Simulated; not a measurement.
GaS (beta-GaS type, space group P6_3/mmc): energy against volume

GaS (beta-GaS type, space group P6_3/mmc)

```
GaS
1.0
    3.57951     0.00000     0.00000
   -1.78975     3.09994     0.00000
    0.00000     0.00000    15.56444
Ga S
4 4
Direct
  0.33333   0.66667   0.17170
  0.66667   0.33333   0.67170
  0.66667   0.33333   0.82830
  0.33333   0.66667   0.32830
  0.33333   0.66667   0.60287
  0.66667   0.33333   0.10287
  0.66667   0.33333   0.39713
  0.33333   0.66667   0.89713
```

This relaxed cell (volume V₀) is scaled evenly in all directions, its shape held. The atoms relax within the cell's symmetry.

The numbers are results of r2SCAN+rVV10 (plane waves to 500 eV, PAW, scalar-relativistic), not measurements. k mesh 11×11×3 (Γ-centred), Fermi-Dirac smearing 0.05 eV. E stands for the smeared free energy. Stress and pressure are positive under compression. With the shape held, the modulus is that of even scaling; a crystal free to change shape is softer. GaS was relaxed with its symmetry unable to fall. The zero of ΔE is the relaxed starting cell.

| V (Å³/atom) | ΔE (kJ/mol of atoms) | P (GPa) |
|---|---|---|
| 20.293 | 1.15 | 3.13 |
| 20.552 | 0.72 | 2.41 |
| 20.811 | 0.39 | 1.74 |
| 21.070 | 0.17 | 1.12 |
| 21.329 | 0.04 | 0.53 |
| 21.588 | 0.00 | 0.00 |
| 21.847 | 0.04 | -0.49 |
| 22.107 | 0.15 | -0.97 |
| 22.366 | 0.34 | -1.40 |
| 22.625 | 0.59 | -1.81 |
| 22.884 | 0.90 | -2.19 |

Read from the data:

```yaml
pressure_at_the_smallest_volume: 3.13 GPa
energy_cost_of_the_largest_compression: 11.9 meV/atom
energy_cost_of_the_largest_expansion: 9.4 meV/atom
Bulk modulus at fixed cell shape B₀ (third-order Birch-Murnaghan fit): 43.3 GPa
Pressure derivative B₀′ (fit): 4.9
equilibrium_volume_of_the_fit: 21.59 Å³/atom
Pressure for 5 % compression (fit): 2.5 GPa
```

(A scan under strain: stresses follow from slopes of the energy per volume, elastic moduli from its curvatures.)
